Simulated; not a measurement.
Input:

Ga2O3:
```xyz
10
Lattice="6.1394 1.5237 0.0000 -6.1394 1.5237 0.0000 -1.3769 0.0000 5.6442" Properties=species:S:1:pos:R:3 pbc="T T T"
Ga    -2.8932     1.5237     3.8693
Ga     1.5163     1.5237     1.7748
Ga     4.7469     1.5237     1.1554
Ga    -6.1238     1.5237     4.4887
O     -0.9785     1.5237     4.1996
O     -0.3984     1.5237     1.4446
O      3.4104     1.5237     2.4679
O     -4.7873     1.5237     3.1763
O     -4.2610     1.5237     0.6178
O      2.8841     1.5237     5.0264
```

This is the PBEsol-relaxed structure. x, y and z are the axes in which the lattice vectors are written.

Q: All from PBEsol in a plane-wave PAW code, unless another level is named. Estimate the Hill bulk and shear moduli.

A: 169 and 72.9 GPa.

Q: And the elastic constants (relaxed ions, GPa)?

A: C11 = 223, C22 = 332, C33 = 327, C12 = 117, C13 = 130, C23 = 79.9, C44 = 51.8, C55 = 65.9, C66 = 91.7, C15 = -17.4, C25 = 11.6, C35 = 7.6, C46 = 18.4.

Space group C2/m. The cell was relaxed with PBEsol under the symmetry of its start.

Potentials: the earlier of the program's two PAW sets. The files were generated under PBE; for other functionals the program regenerates the frozen cores, and for LDA and PBEsol the local potential too.
